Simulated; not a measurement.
A geometry of TiRh away from equilibrium: step 3 of the relaxation of a relaxed TiRh cell, doubled along one cell vector, shaken by Gaussian noise of σ = 0.08 Å a coordinate. All values below come from PBE (plane waves to 420 eV, PAW, scalar-relativistic). Γ-centred k-mesh 4×7×12 on the run's cell (coarser than for final values), Fermi–Dirac smearing 0.05 eV. The plane waves were selected for a different cell earlier on the path.

```
TiRh
1.0
    9.33489    -0.14558    -0.05174
   -0.07279     4.82647    -0.00248
   -0.01501    -0.00144     2.79465
Rh Ti
4 4
Cartesian
  2.35240   0.30440   1.36467
  7.08748  -0.12756   1.35944
 -0.09126   1.96097   1.59202
  4.55454   2.30997   1.24644
  2.20026   2.73974   1.62526
  6.94206   2.31850   1.38108
  0.05786  -0.45982   0.10694
  4.72786  -0.08587  -0.06808
```

**Question.** What forces act on the atoms (eV/Å)?

**Answer.** 
```tsv
atom	Fx	Fy	Fz
Rh1	0.03	0.01	-0.35
Rh2	-0.19	0.19	-0.01
Rh3	0.47	-0.20	0.05
Rh4	-0.34	-0.08	-0.19
Ti5	0.23	0.34	0.54
Ti6	-0.21	0.08	0.00
Ti7	0.03	-0.16	0.05
Ti8	-0.03	-0.17	-0.09
```

The path ends in Pbam (No. 55). No spin polarisation in the result.

Of the parent cell (P4/mmm (No. 123)): The first start was generated by a random draw of sites in a space group. A measured structure of TiRh has the same space group, P4/mmm (No. 123); the sites were not compared with it.

The end of the path is a generated cell of TiRh: the first start was made by a random draw of sites in a space group, and the end was not matched to a known phase here, so it may be hypothetical.
